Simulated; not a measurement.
An input:

Input:
```yaml
crystal:
  lattice:
    - [4.2015698459, 0.0, 0.0]
    - [0.0, 4.2015698459, 0.0]
    - [0.0, 0.0, 4.2015698459]
  atoms:
    - { symbol: Sc, position: [0.0, 0.0, 0.0] }
    - { symbol: Pd, position: [0.0, 0.5, 0.5] }
    - { symbol: Pd, position: [0.5, 0.0, 0.5] }
    - { symbol: Pd, position: [0.5, 0.5, 0.0] }
    - { symbol: C, position: [0.5, 0.5, 0.5] }
kpoints:
  mp_grid: { grid: [10, 10, 10] }
basis: { xc_grid: 2 }
hamiltonian:
  xc: pbe
  pseudopotentials: { kind: paw }
scf:
  occupations: { method: gaussian, width: 0.05 }
relax:
  f_tol: 0.01
  max_steps: 60
  cell: { stress_tol: 0.015 }
output: { eigenvalues: true }
```

**Question.** How many symmetry operations and irreducible k-points will the run report?

**Answer.** 48 operations, 56 of 1000 k-points.

**Question.** With a cutoff of 420 eV, how many plane waves at Γ?

**Answer.** 1419.

It took around 30 core-seconds (rough) on shared server cores.

Space group Pm-3m (anti-perovskite). The start of the workflow was typed in or built on a structure type; neither database checked (COD, Materials Project) lists it. Its standing as an ambient phase is unchecked. Symmetry was held in the PBE relaxation; its stability against distortions is not shown here. The run is not spin-polarised.

Potentials: the later of the program's two PAW sets.

The program is a plane-wave DFT code.
